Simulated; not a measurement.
According to PBEsol in a plane-wave PAW code, ZrMo in the CsCl type structure (Pm-3m) relaxes to a = 3.299 Å. Against the elements it lies at 0.073 eV/atom, with no fitted shifts.

Electronic character: metallic (no gap). Gap from PBEsol with spin–orbit coupling: none (metallic).

The bulk modulus is 161 GPa. The relaxed-ion elastic constants in GPa are C11 = 226, C12 = 130, C44 = 13.7. The elastic constants imply a Debye temperature near 212 K. The highest mode at Γ lies at 203 cm⁻¹.

The start of the workflow was typed in or built on a structure type; neither database checked (COD, Materials Project) lists it. Whether it is the stable phase at ambient conditions was not checked. The PBEsol relaxation kept the symmetry of its start; of distortions, only those at the zone centre were tested. No spin polarisation was allowed. As this level gives no gap, shear constants depend on the k-mesh and smearing (Fermi–Dirac, 0.1 eV here). As this level gives no gap, phonon frequencies hold no LO–TO term and depend on the k-mesh and smearing (Fermi–Dirac, 0.1 eV here). On the denser mesh and wider smearing of the elastic run this cell carries a stress of 0.4 GPa. The references are the lowest solids computed at this level, not always the standard phases. Scalar-relativistic: spin–orbit coupling is off unless named, which matters more the heavier the elements.

Potentials: the earlier of the program's two PAW sets. The files were generated under PBE; for other functionals the program regenerates the frozen cores, and for LDA and PBEsol the local potential too.
